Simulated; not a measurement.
Ag$_{2}$O in space group Pn-3m (No. 224; Ag on 4c, O on 2a), plane-wave PAW r²SCAN. The conduction-band minimum lies at Γ, with 1 equivalent valley. Second derivatives d²E/dk² of the lowest band at one valley (eV·Å²), along Cartesian directions:

```json
[
 {"direction": "[100]", "d²E/dk²": "14.71"},
 {"direction": "[010]", "d²E/dk²": "14.71"},
 {"direction": "[001]", "d²E/dk²": "14.71"},
 {"direction": "[110]", "d²E/dk²": "14.71"},
 {"direction": "[101]", "d²E/dk²": "14.71"},
 {"direction": "[011]", "d²E/dk²": "14.71"}
]
```

Problem. Find the principal effective masses, the density-of-states mass and the conductivity mass.

Solution. Off-diagonal terms follow from H_xy = H[110] − (H_xx + H_yy)/2, and m*/mₑ = 7.620 eV·Å² over each eigenvalue: 0.52, 0.52, 0.52. One valley's DOS mass (m₁m₂m₃)^(1/3) = 0.52, conductivity mass 3/(Σ 1/mᵢ) = 0.52 mₑ.

Problem. What effective density of states Nc follows at 300 K for parabolic valleys?

Solution. Nc = 2.509e19 × 1 × (0.52)^(3/2) ≈ 9.4e18 cm⁻³.

Problem. With the computed static dielectric constant 6.96 (mean of the diagonal), estimate a hydrogenic donor's binding energy and radius.

Solution. E = 13.606 eV × 0.52/6.96² ≈ 150 meV; a = 0.529 Å × ε/m* ≈ 7.1 Å. Semilocal masses tend to be too small where the gap is.

The cell was relaxed with r²SCAN under the symmetry of its start; of distortions, only those at the zone centre were tested. No spin polarisation was allowed. Spin–orbit coupling is left out wherever it is not named.

Potentials: the later of the program's two PAW sets.
